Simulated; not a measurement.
According to the unnamed program at the PBE level (PAW), NiRuN$_{2}$ in the trigonal phase (R-3m; Ru on 3b, Ni on 3a, N on 6c) relaxes to a = 2.816 Å, c = 18.319 Å. Ru has 6 nearest neighbours from 2.06 Å (octahedral); Ni has 2 nearest neighbours from 1.79 Å (linear). Against the elements it lies at 0.52 eV/atom, with no fitted shifts.

Electronic character: metallic (no gap). The magnetic state found is non-magnetic (starting moments vanished).

The start of the workflow was typed in or built on a structure type; neither database checked (COD, Materials Project) lists it. Whether it is the stable phase at ambient conditions was not checked. The PBE relaxation kept the symmetry of its start; its stability against distortions is not shown here. The workflow began spin-polarised and lost its moments. Its formation energy is positive at this level, so the cell may be metastable or incomplete. The references are the lowest solids computed at this level, not always the standard phases (solids in place of the gases). Spin–orbit coupling is left out wherever it is not named.

Potentials: the earlier of the program's two PAW sets.
